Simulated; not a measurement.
Polymorphs of RaS

Level of theory: DFT, PBE, scalar-relativistic, spin polarisation where moments were expected; plane waves to 600 eV with PAW datasets, Gaussian smearing of 0.05 eV.

5 relaxed cells of RaS are compared, each from another structure type and at zero pressure. Energies are at 0 K and, with meshes that differ between cells, good to about 5 meV/atom.

Question: Rank these starts by the energy of their relaxed cells, lowest first (meV/atom above the lowest).
A. zincblende
B. WC-type
C. CsCl-type
D. NiAs-type
E. rocksalt

Answer: E (0), D (92), B (124), C (183), A (216).

```
     start  final group  ΔE (meV/atom)  V (Å³/atom)  gap (eV)  B0 (GPa)  unlike neighbours of Ra  their mean distance (Å)
  rocksalt        Fm-3m              0        36.36      2.44        38                        6                     3.31
 NiAs-type     P6_3/mmc             92        36.38      2.45        36                        6                     3.32
   WC-type        P-6m2            124        35.74      2.03        36                        6                     3.30
 CsCl-type        Pm-3m            183        30.72      1.93        42                        8                     3.42
zincblende        F-43m            216        47.47      2.16        25                        4                     3.14
```

Unlike neighbours are counted within 20 % of the shortest unlike distance from the first Ra site.

The lowest is the rocksalt start (final group Fm-3m), 92 meV/atom under the NiAs-type start (final group P6_3/mmc); for scale, kT at 300 K is 26 meV. The bonds lengthen as the coordination of Ra rises (3.14 Å with 4 neighbours, 3.31 Å with 6 neighbours, a mean of 3 cells, 3.42 Å with 8 neighbours), since the same electrons are shared among more bonds, and yet the volume falls (47.5, 36.2, 30.7 Å³/atom), because higher coordination packs the atoms more densely.

Most of these cells are trial structures from prototypes, so the list needn't hold the true ground state. Spin–orbit coupling is left out, which matters for the heaviest elements here. The gaps are differences of one-electron levels.

All runs used the PAW datasets of the set soft_2.

Wall-clock times with 2 to 4 atoms in the input, where recorded: PBE single point (26 runs), 1.1 to 66 s each; PBE fixed-volume relaxation (14 runs), 13 to 46 s each. They ran on 2 threads of Arm Neoverse V1 or Arm Neoverse V2 (where recorded). Each time covers all that its run computed. Some hosts were shared, and the program was a development build.
